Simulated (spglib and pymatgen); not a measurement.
Space group I-42d (No. 122); a = b = 5.978 Å, c = 11.329 Å, α = β = γ = 90.00°

```csv
atom,site,symmetry,x,y,z
Cd,4b,-4..,0.0000,0.0000,0.5000
Ge,4a,-4..,0.0000,0.0000,0.0000
As,8d,.2.,0.2500,0.2788,0.3750
```

**Question.** Decompose the zone-centre vibrations into irreducible representations and say which are IR or Raman active.

**Answer.** Point group -42m, 8 atoms in the primitive cell, 24 modes. Γ = A1 + 2A2 + 3B1 + 4B2 + 7E. Acoustic: B2 + E. IR active: 3B2 + 6E. Raman active: A1 + 3B1 + 3B2 + 6E. Silent: 2A2. (Labels as in phonopy's character tables, standard setting.)

Coordinates from mp-4953 of the Materials Project (computed, not measured). (spglib and pymatgen; tolerance 0.01 Å.)
